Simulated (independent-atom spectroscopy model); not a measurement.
Simulated microprobe data: single-scattering Monte Carlo (8000 tracks, Dirac elastic cross sections, Joy-Luo stopping), k-ratios against notional pure-element standards, absorption on the way out, no fluorescence or Coster-Kronig feeding. H to Be give no line.

Question: At 5 keV and take-off angle 40° a compound of density 21.746 g/cm³ gives the k-ratios Ir Mα 0.730, W Mα 0.242. It holds only these elements. What is its simplest formula?

Answer: The composition follows by iterating the matrix correction: Ir₃W, with mass fractions Ir 75.8 %, W 24.2 %. The matrix corrections, mass fraction over k-ratio, are Ir 1.04, W 1.00; the escaping fractions of the generated X-rays are Ir 0.92, W 0.94.

Run: 0.34 s of CPU time on 1 thread of Intel(R) Xeon(R) Processor @ 2.60GHz (shared host), peak memory 0.87 GiB. The time includes the standards where they had not yet been cached.
